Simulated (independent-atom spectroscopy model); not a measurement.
X-ray reflectivity of Pd / LiF / NiO / MgO

Calculated: specular X-ray reflectivity by Parratt recursion with Névot-Croce roughness and Henke factors; no beam divergence or background; θ is the grazing angle of incidence, not 2θ. Photon energy 10000 eV; layers from the top.

```csv
layer,density (g/cm³),thickness (nm),roughness of its top (nm)
Pd,11.46,2.96,0.99
LiF,2.63,6.9,0.94
NiO,6.55,14.6,0.45
MgO,3.58,substrate,0.9
```

(θ (°), log₁₀ R): (0.080, -0.02), (0.110, -0.02), (0.140, -0.03), (0.170, -0.04), (0.200, -0.06), (0.230, -0.10), (0.260, -0.31), (0.290, -1.10), (0.320, -0.45), (0.350, -0.55), (0.380, -0.78), (0.410, -0.82), (0.440, -0.87), (0.470, -1.09), (0.500, -1.47), (0.530, -1.72), (0.560, -1.76), (0.590, -1.91), (0.620, -2.18), (0.650, -2.19), (0.680, -2.04), (0.710, -2.03), (0.740, -2.16), (0.770, -2.36), (0.800, -2.51), (0.830, -2.60), (0.860, -2.75), (0.890, -3.08), (0.920, -3.67), (0.950, -4.70), (0.980, -4.70), (1.010, -4.56), (1.040, -4.52), (1.070, -4.21), (1.100, -3.98), (1.130, -3.94), (1.160, -4.05), (1.190, -4.26), (1.220, -4.52), (1.250, -4.71)

The reflectivity stays below one half from 0.26° on. Away from its ends the grid shows 3 minima deeper than 0.02 in log₁₀ R, and log₁₀ R is -4.7 at 1.25°.
